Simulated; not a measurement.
Here is the system:

ZnS:
```cif
data_S4Zn4
_chemical_formula_sum 'S4 Zn4'
_space_group_name_H-M_alt 'Fm-3m'
_space_group_IT_number 225
_space_group_name_Hall '-F 4 2 3'
_cell_length_a 5.07795
_cell_length_b 5.07795
_cell_length_c 5.07795
_cell_angle_alpha 90.000
_cell_angle_beta 90.000
_cell_angle_gamma 90.000
loop_
_atom_site_label
_atom_site_type_symbol
_atom_site_symmetry_multiplicity
_atom_site_Wyckoff_symbol
_atom_site_fract_x
_atom_site_fract_y
_atom_site_fract_z
_atom_site_occupancy
S1 S 4 a 0.00000 0.00000 0.00000 1
Zn1 Zn 4 b 0.50000 0.50000 0.50000 1
```
(The calculation used a cell of 2 atoms; values per cell refer to that cell.)

This is the HSE06-relaxed structure.

**Question.** All from HSE06 (plane waves, PAW), unless another level is named. Give the band gap.

**Answer.** 0.72 eV (indirect).

**Question.** And the smallest direct gap on the standard path?

**Answer.** 3.41 eV.

**Question.** Next, the conduction-band minimum?

**Answer.** at X (3 equivalent valleys).

**Question.** Predict the valence-band maximum.

**Answer.** on the K–Γ line, 50 % of the way from K.

This is a known high-pressure phase of the composition, computed here at zero pressure and temperature. Symmetry was held in the HSE06 relaxation; whether a distortion lowers the energy is not shown. The hybrid was solved on a coarse mesh, the path and, where they were found, the r²SCAN edge points; its band edges are the extreme levels among these.

Potentials: the later of the program's two PAW sets.
